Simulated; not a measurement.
# Property card for two-dimensional W2NO2

W$_{2}$NO$_{2}$:
```
CELL_PARAMETERS angstrom
      2.84789     0.00000     0.00000
     -1.42394     2.46634     0.00000
      0.00000     0.00000    37.00000
ATOMIC_POSITIONS crystal
  O  0.00000 0.00000 0.42897
  W  0.66667 0.33333 0.46130
  N  0.00000 0.00000 0.50000
  W  0.33333 0.66667 0.53870
  O  0.00000 0.00000 0.57103
```
Free-standing layer in the xy plane with vacuum along z and no interaction between images.

Method: plane-wave PAW r²SCAN+D4. Lattice and atoms are relaxed at this level; other levels are named.

### Structure

```
Property                                    Result
-------------------------------------  -----------
In-plane lattice                       a = 2.848 Å
Distance between the outermost nuclei       5.26 Å
```

### Electronic structure

```
Quantity                         Value
----------------------------  --------
Electronic character          metallic
Work function                  5.14 eV
Gap with spin–orbit coupling      none
```

### Charges

```
Property                            Result
-------------  ---------------------------
Bader charges  O -1.06, W +1.85, N -1.58 e
```

Space group P-3m1 (M2XT2 MXene (hcp sites)-type). The layer was typed in or built on a layer type; whether it exists free-standing was not checked. Symmetry was held in the r²SCAN+D4 relaxation; its stability against distortions is not shown here. The workflow began spin-polarised and lost its moments. No Hubbard U is applied. Spin–orbit coupling is left out wherever it is not named.

Potentials: the later of the program's two PAW sets.
